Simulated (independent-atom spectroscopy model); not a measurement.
# X-ray reflectivity of Si₃N₄ / Si

Model calculation of the specular X-ray reflectivity by Parratt recursion with Névot-Croce roughness and Henke factors; no beam divergence or background; θ is the grazing angle of incidence, not 2θ. Photon energy 8047.8 eV; layers from the top.

| layer | density (g/cm³) | thickness (nm) | roughness of its top (nm) |
| --- | --- | --- | --- |
| Si₃N₄ | 3.01 | 2.11 | 0.7 |
| Si | 2.33 | substrate | 0.38 |

| θ (°) | log₁₀ R |
| --- | --- |
| 0.1 | -0.01 |
| 0.15 | -0.01 |
| 0.2 | -0.03 |
| 0.25 | -0.81 |
| 0.3 | -1.35 |
| 0.35 | -1.70 |
| 0.4 | -1.97 |
| 0.45 | -2.19 |
| 0.5 | -2.38 |
| 0.55 | -2.56 |
| 0.6 | -2.71 |
| 0.65 | -2.86 |
| 0.7 | -3.00 |
| 0.75 | -3.13 |
| 0.8 | -3.25 |
| 0.85 | -3.38 |
| 0.9 | -3.50 |
| 0.95 | -3.62 |
| 1 | -3.74 |
| 1.05 | -3.86 |
| 1.1 | -3.99 |
| 1.15 | -4.11 |
| 1.2 | -4.24 |
| 1.25 | -4.36 |
| 1.3 | -4.50 |
| 1.35 | -4.63 |
| 1.4 | -4.77 |
| 1.45 | -4.92 |
| 1.5 | -5.07 |
| 1.55 | -5.23 |
| 1.6 | -5.40 |
| 1.65 | -5.57 |
| 1.7 | -5.76 |
| 1.75 | -5.97 |
| 1.8 | -6.19 |
| 1.85 | -6.45 |
| 1.9 | -6.74 |
| 1.95 | -7.09 |
| 2 | -7.55 |
| 2.05 | -8.29 |

The reflectivity stays below one half from 0.25° on. Away from its ends the grid shows no minima deeper than 0.02 in log₁₀ R, and log₁₀ R is -8.3 at 2.05°.
